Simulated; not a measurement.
Be$_{2}$B (fluorite or antifluorite type) was relaxed and computed twice (plane waves, PAW), once with LDA and once with PBEsol.

```
                                                        run 1                                    run 2
--------------------  ---------------------------------------  ---------------------------------------
cell                  a = b = c = 4.506 Å, α = β = γ = 90.00°  a = b = c = 4.553 Å, α = β = γ = 90.00°
ΔH_f (eV/atom)                                           0.04                                     0.05
B₀ by P(V) fit (GPa)                                      156                                      148
K_Hill (GPa)                                              156                                      148
G_Hill (GPa)                                              121                                      116
Θ_D (K)                                                  1270                                     1250
```

Task: Which run used which functional?

Result: Run 1 is LDA, run 2 is PBEsol.

Standing as an ambient phase not checked: Be2B, fluorite or antifluorite type. All cells were relaxed under the symmetry of their starts (and spin orders); stability against distortions was not tested throughout.

Potentials: the later of the program's two PAW sets.

The program is a plane-wave DFT code.

Formation energies count from the lowest solids of the elements computed at the same level, not from gases.
